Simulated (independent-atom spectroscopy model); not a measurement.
Model calculation of the specular X-ray reflectivity by Parratt recursion with Névot-Croce roughness and Henke factors; no beam divergence or background; θ is the grazing angle of incidence, not 2θ. Photon energy 8047.8 eV (λ = 1.5406 Å).

Q: A film of AlN lies on Si (density 2.33 g/cm³, roughness 0.33 nm). What thickness, density and surface roughness give this curve?

(θ (°), log₁₀ R): (0.100, -0.01), (0.150, -0.01), (0.200, -0.02), (0.250, -0.43), (0.300, -0.97), (0.350, -1.55), (0.400, -2.07), (0.450, -2.26), (0.500, -2.30), (0.550, -2.41), (0.600, -2.63), (0.650, -2.93), (0.700, -3.21), (0.750, -3.31), (0.800, -3.28), (0.850, -3.30), (0.900, -3.42), (0.950, -3.63), (1.000, -3.89), (1.050, -4.05), (1.100, -4.02), (1.150, -3.98), (1.200, -4.02), (1.250, -4.15), (1.300, -4.38), (1.350, -4.61), (1.400, -4.66), (1.450, -4.59), (1.500, -4.55), (1.550, -4.62), (1.600, -4.78), (1.650, -5.02), (1.700, -5.21), (1.750, -5.18), (1.800, -5.09), (1.850, -5.07), (1.900, -5.17), (1.950, -5.37), (2.000, -5.62), (2.050, -5.75)

A: The curve was made with thickness 13.1 nm, density 2.88 g/cm³ and roughness 0.42 nm. In a fit the fringe spacing fixes the thickness, the fringe contrast, and the critical angle where the film's is the higher one, the density, and the decay at high angle the roughness. Three successive clear minima on this grid, from 1.05° to 1.7°, give λ/(2Δsin θ) ≈ 14 nm without a refraction correction.
